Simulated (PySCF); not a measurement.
**H7NO2Si2 (SMILES N[Si@H](O)O[SiH3]): values from several kinds of calculation**

**Molecular properties.** Highest occupied level: -9.32 eV (CAM-B3LYP/def2-TZVP, PySCF) [1]. Highest occupied level: -6.40 eV (PBE/def2-TZVP, PySCF) [2]. Highest occupied level: -6.38 eV (PBE/def2-TZVP, PySCF) [1]. Highest occupied level: -6.72 eV (r2SCAN/def2-TZVP, PySCF) [2]. Orbital gap: 10.59 eV (CAM-B3LYP/def2-TZVP, PySCF) [1]. Orbital gap: 5.89 eV (PBE/def2-TZVP, PySCF) [1]. Orbital gap: 5.92 eV (PBE/def2-TZVP, PySCF) [2]. Orbital gap: 6.73 eV (r2SCAN/def2-TZVP, PySCF) [2].

[1] gas phase, geometry B3LYP-D3(BJ)/def2-SVP. [2] gas phase, geometry PBE0-D3(BJ)/def2-SVP.

Read each number with its level of theory.
